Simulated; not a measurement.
AlP (zinc blende)

```xyz
2
Lattice="0.0000 2.7393 2.7393 2.7393 0.0000 2.7393 2.7393 2.7393 0.0000" Properties=species:S:1:pos:R:3 pbc="T T T"
P      4.1089     4.1089     4.1089
Al     0.0000     0.0000     0.0000
```

The slice is a {100} plane (indices of the conventional cell) through the point (0.750, 0.750, 0.750) (fractional), spanned by u = [100] and v = [0 1 -1] in vectors of this cell: u (3.87 Å) and v (3.87 Å, at 90° to u). It covers one period; positions are fractions (u, v).

All values below come from r2SCAN (plane waves to 500 eV, PAW, scalar-relativistic). k mesh 10×10×10. Near the nuclei the fields are pseudised (PAW); where an atom keeps semicore shells as valence, they peak there. AlP was relaxed with its symmetry unable to fall.

Question: Predict the map of the electrostatic potential energy of an electron, from the cell's mean on the slice.

Answer: 
```
v \ u  0.00  0.08  0.17  0.25  0.33  0.42  0.50  0.58  0.67  0.75  0.83  0.92
-----  ----  ----  ----  ----  ----  ----  ----  ----  ----  ----  ----  ----
0.88      x     x     x   0.6   4.5   4.9   4.7   4.9   4.5   0.6     x     x
0.75      x  -1.3   2.4   5.1   6.0   6.0   5.8   6.0   6.0   5.1   2.4  -1.3
0.62    4.1   4.5   5.3   6.0   6.4   6.5   6.5   6.5   6.4   6.0   5.3   4.5
0.50    4.0   4.3   5.1   5.8   6.4   6.6   6.7   6.6   6.4   5.8   5.1   4.3
0.38    4.1   4.5   5.3   6.0   6.4   6.5   6.5   6.5   6.4   6.0   5.3   4.5
0.25      x  -1.3   2.4   5.1   6.0   6.0   5.8   6.0   6.0   5.1   2.4  -1.3
0.12      x     x     x   0.6   4.5   4.9   4.7   4.9   4.5   0.6     x     x
0.00      x     x     x     x   3.4   4.2   4.0   4.2   3.4     x     x     x
```

Values: electrostatic potential energy of an electron, from the cell's mean, in eV. Points within 1 Å of a nucleus are blanked (x), as the pseudised field means little there. The zero, the cell's mean, hangs on the PAW cores.
